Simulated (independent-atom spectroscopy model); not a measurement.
**Microprobe k-ratios of LaOF**

Material: LaOF, density 5.939 g/cm³ (from a cell in the Crystallography Open Database). k-ratios are calculated against notional pure-element standards by Monte Carlo with 8000 tracks; absorption is included, secondary fluorescence is not, and H to Be give no line. Absorption of lines under 1 keV comes from tables that are poor there, so their k-ratios are uncertain by tens of per cent; lines near an edge of the matrix are ill-defined too.

Beam 15 keV at normal incidence, take-off angle 40°.

| line | mass share (%) | k-ratio | k / mass fraction | escaping fraction | mean depth (nm) |
| --- | --- | --- | --- | --- | --- |
| La Lα | 79.9 | 0.732 | 0.92 | 0.94 | 250 |
| O Kα | 9.2 | 0.0720 | 0.78 | 0.39 | 320 |
| F Kα | 10.9 | 0.0755 | 0.69 | 0.41 | 320 |

Run: 0.88 s of CPU time on 1 thread of Intel(R) Xeon(R) Processor @ 2.60GHz (shared host), peak memory 0.87 GiB. The time includes the standards where they had not yet been cached.
